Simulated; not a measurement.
Input:

Input:
```yaml
crystal:
  lattice:
    - [2.5039900213, 0.0, 0.0]
    - [-1.2519950106, 2.1685189693, 0.0]
    - [0.0, 0.0, 6.6612]
  atoms:
    - { symbol: B, position: [0.3333333333, 0.6666666667, 0.25] }
    - { symbol: B, position: [0.6666666667, 0.3333333333, 0.75] }
    - { symbol: N, position: [0.3333333333, 0.6666666667, 0.75] }
    - { symbol: N, position: [0.6666666667, 0.3333333333, 0.25] }
kpoints:
  mp_grid: { grid: [11, 11, 4] }
basis: { xc_grid: 2 }
hamiltonian:
  xc: pbe
  pseudopotentials: { kind: paw }
scf:
  occupations: { method: gaussian, width: 0.05 }
relax:
  f_tol: 0.02
  max_steps: 150
  cell: {}
output: { eigenvalues: true }
```

Output (shortened):

```
Pseudopotential: B, paw, valence charge 3
Pseudopotential: N, paw, valence charge 5
Functional definition: PBE
Crystal: 4 atoms, lattice volume = 36.170 Å³
Basis set: ecut = 420 eV, 713 PW (Γ), exchange–correlation on 36×36×90 points (8 copies of the dense FFT grid, shifted against one another)
Bands: 12, of which v1, the nominal top of the filled ones, is band 8 counted from 1 (7 counted from 0)
Symmetry: 24 space group operations
Space group: P63/mmc (ITA 194), of the structure as read, at distance tolerance 3.3e-5 Å
k-points: 48 of 484
SCF 1 converged in 6 iterations: F = -1084.809345 eV  dr2 = 4.73e-11
relax step   1: F+E_penalty+E_count = -1084.80934524 eV  Δ(F+E_penalty+E_count) = +0.000e0 eV  max|allowed force component| = 7.425e-16 eV/Å  Δτ_max = 0.0000 Å  P = +3.320 GPa  Ω = 36.170 Å³  (6 SCF iters, dr2 threshold 1.00e-7 eV, accepted)
Crystal: 4 atoms, lattice volume = 38.091 Å³
Basis set: ecut = 420 eV, 737 PW (Γ), exchange–correlation on 36×36×90 points (8 copies of the dense FFT grid, shifted against one another)
SCF 2 converged in 6 iterations: F = -1084.823471 eV  dr2 = 2.28e-9
relax step   2: F+E_penalty+E_count = -1084.82347084 eV  Δ(F+E_penalty+E_count) = -1.413e-2 eV  max|allowed force component| = 3.146e-16 eV/Å  Δτ_max = 0.0000 Å  P = +0.909 GPa  Ω = 38.091 Å³  energy of the carried Pulay correction = -7.627e-3 eV  (6 SCF …
Crystal: 4 atoms, lattice volume = 38.796 Å³
Basis set: ecut = 420 eV, 761 PW (Γ), exchange–correlation on 36×36×90 points (8 copies of the dense FFT grid, shifted against one another)
SCF 3 converged in 5 iterations: F = -1084.822483 eV  dr2 = 2.50e-8
relax step   3: F+E_penalty+E_count = -1084.82248305 eV  Δ(F+E_penalty+E_count) = +9.878e-4 eV  max|allowed force component| = 1.318e-16 eV/Å  Δτ_max = 0.0000 Å  P = +0.012 GPa  Ω = 38.796 Å³  energy of the carried Pulay correction = -1.034e-2 eV  (5 SCF …
Crystal: 4 atoms, lattice volume = 38.796 Å³
Basis set: ecut = 420 eV, 761 PW (Γ), exchange–correlation on 36×36×96 points (8 copies of the dense FFT grid, shifted against one another)
SCF 4 converged in 6 iterations: F = -1084.841599 eV  dr2 = 1.58e-12
relax step   4: F+E_penalty+E_count = -1084.84159873 eV  Δ(F+E_penalty+E_count) = -1.912e-2 eV  max|allowed force component| = 1.064e-16 eV/Å  Δτ_max = 0.0000 Å  P = +0.668 GPa  Ω = 38.796 Å³  stress off target by 1.29e0 GPa  SCF on the basis re-selected at …
Crystal: 4 atoms, lattice volume = 39.941 Å³
Basis set: ecut = 420 eV, 775 PW (Γ), exchange–correlation on 36×36×96 points (8 copies of the dense FFT grid, shifted against one another)
SCF 5 converged in 5 iterations: F = -1084.843395 eV  dr2 = 5.79e-8
relax step   5: F+E_penalty+E_count = -1084.84339548 eV  Δ(F+E_penalty+E_count) = -1.797e-3 eV  max|allowed force component| = 6.661e-16 eV/Å  Δτ_max = 0.0000 Å  P = +0.202 GPa  Ω = 39.941 Å³  energy of the carried Pulay correction = -4.905e-3 eV  (5 SCF …
Crystal: 4 atoms, lattice volume = 41.008 Å³
Basis set: ecut = 420 eV, 811 PW (Γ), exchange–correlation on 36×36×96 points (8 copies of the dense FFT grid, shifted against one another)
SCF 6 converged in 5 iterations: F = -1084.840030 eV  dr2 = 4.71e-8
relax step   6: F+E_penalty+E_count = -1084.84002997 eV  Δ(F+E_penalty+E_count) = +3.366e-3 eV  max|allowed force component| = 2.544e-16 eV/Å  Δτ_max = 0.0000 Å  P = -0.045 GPa  Ω = 41.008 Å³  energy of the carried Pulay correction = -1.035e-2 eV  (5 SCF …
Crystal: 4 atoms, lattice volume = 40.986 Å³
SCF 7 converged in 4 iterations: F = -1084.840153 eV  dr2 = 6.20e-9
relax step   7: F+E_penalty+E_count = -1084.84015253 eV  Δ(F+E_penalty+E_count) = -1.226e-4 eV  max|allowed force component| = 2.567e-16 eV/Å  Δτ_max = 0.0000 Å  P = -0.007 GPa  Ω = 40.986 Å³  energy of the carried Pulay correction = -1.023e-2 eV  (4 SCF …
Crystal: 4 atoms, lattice volume = 40.986 Å³
Basis set: ecut = 420 eV, 811 PW (Γ), exchange–correlation on 36×36×108 points (8 copies of the dense FFT grid, shifted against one another)
SCF 8 converged in 6 iterations: F = -1084.853711 eV  dr2 = 7.16e-13
relax step   8: F+E_penalty+E_count = -1084.85371060 eV  Δ(F+E_penalty+E_count) = -1.356e-2 eV  max|allowed force component| = 3.516e-16 eV/Å  Δτ_max = 0.0000 Å  P = +0.151 GPa  Ω = 40.986 Å³  stress off target by 5.90e-1 GPa  SCF on the basis re-selected at …
Crystal: 4 atoms, lattice volume = 42.043 Å³
SCF 9 converged in 5 iterations: F = -1084.852084 eV  dr2 = 5.88e-8
relax step   9: F+E_penalty+E_count = -1084.85208355 eV  Δ(F+E_penalty+E_count) = +1.627e-3 eV  max|allowed force component| = 5.944e-16 eV/Å  Δτ_max = 0.0000 Å  P = +0.046 GPa  Ω = 42.043 Å³  energy of the carried Pulay correction = -4.191e-3 eV  (5 SCF …
Crystal: 4 atoms, lattice volume = 42.512 Å³
SCF 10 converged in 5 iterations: F = -1084.850245 eV  dr2 = 9.22e-9
relax step  10: F+E_penalty+E_count = -1084.85024495 eV  Δ(F+E_penalty+E_count) = +1.839e-3 eV  max|allowed force component| = 7.413e-16 eV/Å  Δτ_max = 0.0000 Å  P = -0.004 GPa  Ω = 42.512 Å³  energy of the carried Pulay correction = -6.282e-3 eV  (5 SCF …
Crystal: 4 atoms, lattice volume = 42.512 Å³
SCF 11 converged in 6 iterations: F = -1084.858001 eV  dr2 = 4.93e-13
relax step  11: F+E_penalty+E_count = -1084.85800142 eV  Δ(F+E_penalty+E_count) = -7.756e-3 eV  max|allowed force component| = 9.633e-16 eV/Å  Δτ_max = 0.0000 Å  P = +0.076 GPa  Ω = 42.512 Å³  stress off target by 3.12e-1 GPa  SCF on the basis re-selected at …
Crystal: 4 atoms, lattice volume = 43.268 Å³
Basis set: ecut = 420 eV, 861 PW (Γ), exchange–correlation on 36×36×108 points (8 copies of the dense FFT grid, shifted against one another)
SCF 12 converged in 5 iterations: F = -1084.856175 eV  dr2 = 2.63e-8
relax step  12: F+E_penalty+E_count = -1084.85617528 eV  Δ(F+E_penalty+E_count) = +1.826e-3 eV  max|allowed force component| = 4.811e-16 eV/Å  Δτ_max = 0.0000 Å  P = +0.029 GPa  Ω = 43.268 Å³  energy of the carried Pulay correction = -2.782e-3 eV  (5 SCF …
Crystal: 4 atoms, lattice volume = 43.508 Å³
SCF 13 converged in 5 iterations: F = -1084.855302 eV  dr2 = 1.35e-9
relax step  13: F+E_penalty+E_count = -1084.85530244 eV  Δ(F+E_penalty+E_count) = +8.728e-4 eV  max|allowed force component| = 5.944e-16 eV/Å  Δτ_max = 0.0000 Å  P = +0.004 GPa  Ω = 43.508 Å³  energy of the carried Pulay correction = -3.732e-3 eV  (5 SCF …
Crystal: 4 atoms, lattice volume = 43.508 Å³
SCF 14 converged in 5 iterations: F = -1084.859508 eV  dr2 = 2.72e-11
relax step  14: F+E_penalty+E_count = -1084.85950775 eV  Δ(F+E_penalty+E_count) = -4.205e-3 eV  max|allowed force component| = 8.882e-16 eV/Å  Δτ_max = 0.0000 Å  P = +0.046 GPa  Ω = 43.508 Å³  stress off target by 1.93e-1 GPa  SCF on the basis re-selected at …
Crystal: 4 atoms, lattice volume = 44.101 Å³
SCF 15 converged in 5 iterations: F = -1084.857827 eV  dr2 = 1.55e-8
relax step  15: F+E_penalty+E_count = -1084.85782747 eV  Δ(F+E_penalty+E_count) = +1.680e-3 eV  max|allowed force component| = 6.233e-16 eV/Å  Δτ_max = 0.0000 Å  P = +0.016 GPa  Ω = 44.101 Å³  energy of the carried Pulay correction = -2.125e-3 eV  (5 SCF …
Crystal: 4 atoms, lattice volume = 44.276 Å³
Basis set: ecut = 420 eV, 873 PW (Γ), exchange–correlation on 36×36×108 points (8 copies of the dense FFT grid, shifted against one another)
SCF 16 converged in 6 iterations: F = -1084.857186 eV  dr2 = 9.09e-12
relax step  16: F+E_penalty+E_count = -1084.85718585 eV  Δ(F+E_penalty+E_count) = +6.416e-4 eV  max|allowed force component| = 2.244e-16 eV/Å  Δτ_max = 0.0000 Å  P = +0.002 GPa  Ω = 44.276 Å³  energy of the carried Pulay correction = -2.790e-3 eV  (6 SCF iters, accepted)
Crystal: 4 atoms, lattice volume = 44.276 Å³
Basis set: ecut = 420 eV, 873 PW (Γ), exchange–correlation on 36×36×120 points (8 copies of the dense FFT grid, shifted against one another)
SCF 17 converged in 5 iterations: F = -1084.860345 eV  dr2 = 9.10e-12
relax step  17: F+E_penalty+E_count = -1084.86034516 eV  Δ(F+E_penalty+E_count) = -3.159e-3 eV  max|allowed force component| = 8.095e-17 eV/Å  Δτ_max = 0.0000 Å  P = +0.032 GPa  Ω = 44.276 Å³  stress off target by 1.25e-1 GPa  SCF on the basis re-selected at …
Crystal: 4 atoms, lattice volume = 44.748 Å³
Basis set: ecut = 420 eV, 885 PW (Γ), exchange–correlation on 36×36×120 points (8 copies of the dense FFT grid, shifted against one another)
SCF 18 converged in 5 iterations: F = -1084.858920 eV  dr2 = 5.70e-9
relax step  18: F+E_penalty+E_count = -1084.85892019 eV  Δ(F+E_penalty+E_count) = +1.425e-3 eV  max|allowed force component| = 7.228e-16 eV/Å  Δτ_max = 0.0000 Å  P = +0.004 GPa  Ω = 44.748 Å³  energy of the carried Pulay correction = -1.640e-3 eV  (5 SCF …
Crystal: 4 atoms, lattice volume = 44.836 Å³
SCF 19 converged in 6 iterations: F = -1084.858604 eV  dr2 = 4.08e-12
relax step  19: F+E_penalty+E_count = -1084.85860441 eV  Δ(F+E_penalty+E_count) = +3.158e-4 eV  max|allowed force component| = 7.448e-16 eV/Å  Δτ_max = 0.0000 Å  P = -0.001 GPa  Ω = 44.836 Å³  energy of the carried Pulay correction = -1.961e-3 eV  (6 SCF iters, accepted)
Crystal: 4 atoms, lattice volume = 44.836 Å³
SCF 20 converged in 5 iterations: F = -1084.860707 eV  dr2 = 4.73e-12
relax step  20: F+E_penalty+E_count = -1084.86070705 eV  Δ(F+E_penalty+E_count) = -2.103e-3 eV  max|allowed force component| = 5.204e-16 eV/Å  Δτ_max = 0.0000 Å  P = +0.020 GPa  Ω = 44.836 Å³  stress off target by 8.71e-2 GPa  SCF on the basis re-selected at …
Crystal: 4 atoms, lattice volume = 45.213 Å³
SCF 21 converged in 5 iterations: F = -1084.859526 eV  dr2 = 3.27e-9
relax step  21: F+E_penalty+E_count = -1084.85952578 eV  Δ(F+E_penalty+E_count) = +1.181e-3 eV  max|allowed force component| = 7.413e-16 eV/Å  Δτ_max = 0.0000 Å  P = +0.003 GPa  Ω = 45.213 Å³  energy of the carried Pulay correction = -1.296e-3 eV  (5 SCF …
Crystal: 4 atoms, lattice volume = 45.213 Å³
SCF 22 converged in 5 iterations: F = -1084.860827 eV  dr2 = 8.54e-13
relax step  22: F+E_penalty+E_count = -1084.86082703 eV  Δ(F+E_penalty+E_count) = -1.301e-3 eV  max|allowed force component| = 7.413e-16 eV/Å  Δτ_max = 0.0000 Å  P = +0.015 GPa  Ω = 45.213 Å³  stress off target by 6.42e-2 GPa  SCF on the basis re-selected at …
Crystal: 4 atoms, lattice volume = 45.525 Å³
SCF 23 converged in 5 iterations: F = -1084.859831 eV  dr2 = 2.35e-9
relax step  23: F+E_penalty+E_count = -1084.85983055 eV  Δ(F+E_penalty+E_count) = +9.965e-4 eV  max|allowed force component| = 6.696e-16 eV/Å  Δτ_max = 0.0000 Å  P = +0.001 GPa  Ω = 45.525 Å³  energy of the carried Pulay correction = -1.063e-3 eV  (5 SCF …
Crystal: 4 atoms, lattice volume = 45.525 Å³
SCF 24 converged in 5 iterations: F = -1084.861015 eV  dr2 = 1.01e-12
relax step  24: F+E_penalty+E_count = -1084.86101457 eV  Δ(F+E_penalty+E_count) = -1.184e-3 eV  max|allowed force component| = 8.176e-16 eV/Å  Δτ_max = 0.0000 Å  P = +0.012 GPa  Ω = 45.525 Å³  stress off target by 4.91e-2 GPa  SCF on the basis re-selected at …
SCF converged after 5 iterations
Stability not checked: this state was not tested for a lower state beside it, because too few of the mixer's solves of this state at the end of the SCF gave a …
Free energy (F): -1084.861015 eV
Harris-Foulkes:  -1084.861015 eV  (|F-HF|=5.23e-12)
Internal energy: -1084.861015 eV  (E = F + TS)
E sigma→0 (E₀):  -1084.861015 eV
Fermi energy:    4.739716 eV
--- Per-component energies (eV) ---
  E_band       = -72.632001
  E_kinetic    = 365.515722
  E_local      = -954.899710  (includes V_loc(G=0)·N_el)
  E_nonlocal   = 115.411997
  E_hartree    = 337.556634
  E_xc         = -184.009165
  E_vxc        = -228.226832  (∫ρ·V_xc dr)
  E_paw        = -413.512286  (= ΣΔE_a)
  E_vpaw       = -45.546642  (= ΣTr[D̂ρ^β])
  E_aug_tail   = 0.000194  (compensation charges beyond the density's cutoff)
  E_ewald      = -350.924401
  E_smearing   =  0.000000  (= −TS)
  E_closure    =  0.000000  (closes the sum)
  Σ components = -1084.861015   (vs F -1084.861015, Δ=0.00e0)
--- Forces (eV/Å), atoms counted from 1 ---
  atom   1  B      0.00000000     0.00000000     0.00000000
  atom   2  B      0.00000000     0.00000000     0.00000000
  atom   3  N      0.00000000     0.00000000     0.00000000
  atom   4  N      0.00000000     0.00000000     0.00000000
  max |Σ_I F_I| component: 1.48e-16 eV/Å
--- Stress (GPa, compression-positive) ---
       -0.007150       0.000000       0.000000
        0.000000      -0.007150       0.000000
        0.000000       0.000000       0.049051
  P = ⅓ Tr σ = 0.0116 GPa (0.116 kbar)
--- Band table (eV; the first three rows and the last of 48) ---
  k-point 0: bands = ["-15.0580", "-15.0167", "-2.9223", "-2.3133", "1.2221", "1.2221", "1.2238", "1.2238", "6.9725", "10.3505", "12.6536", "14.1022"]
  k-point 1: bands = ["-15.0521", "-15.0228", "-2.8411", "-2.4113", "1.2220", "1.2220", "1.2234", "1.2234", "7.3213", "9.5287", "13.3318", "14.1046"]
  k-point 2: bands = ["-15.0375", "-15.0375", "-2.6347", "-2.6347", "1.2225", "1.2225", "1.2225", "1.2225", "8.2661", "8.2661", "14.1097", "14.1097"]
  k-point 47: bands = ["-11.4766", "-11.4766", "-5.4726", "-5.4726", "-4.2210", "-4.2210", "2.4583", "2.4583", "7.2891", "7.2891", "14.8134", "14.8134"]
--- Relaxed structure (16 steps of the walk, 16 accepted, 8 SCFs on fresh bases) ---
  F+E_penalty+E_count = -1084.86101457 eV   max|allowed force component| = 8.176e-16 eV/Å   (the final SCF, on the basis selected at the relaxed cell)
  cell:  # Å, volume = 45.5255 Å³
    - [2.512169394610101, -2.896178777184781e-11, 0.0]
    - [-1.2560846972799689, 2.175602514356602, 0.0]
    - [0.0, 0.0, 8.329639291402554]
  atoms:
    - { symbol: B, position: [0.33333333333333326, 0.6666666666666666, 0.25] }
    - { symbol: B, position: [0.6666666666666666, 0.33333333333333337, 0.7499999999999999] }
    - { symbol: N, position: [0.33333333333333326, 0.6666666666666666, 0.7499999999999999] }
    - { symbol: N, position: [0.6666666666666666, 0.33333333333333337, 0.25] }
```

Cost: around 30 core-seconds (rough) on shared cores.

Space group P6_3/mmc. The PBE relaxation kept the symmetry of its start. A crystal of weakly bound layers computed without a dispersion correction: the cell and the soft elastic constants depend strongly on that. The layer spacing is not converged: the run stopped because the stress along c (0.049 GPa) had fallen just below the tolerance of 0.05 GPa, while the cell was still growing after each new choice of basis. The final c is therefore where the walk stopped, not PBE's energy minimum.

Potentials: the later of the program's two PAW sets.

The program is a plane-wave DFT code.
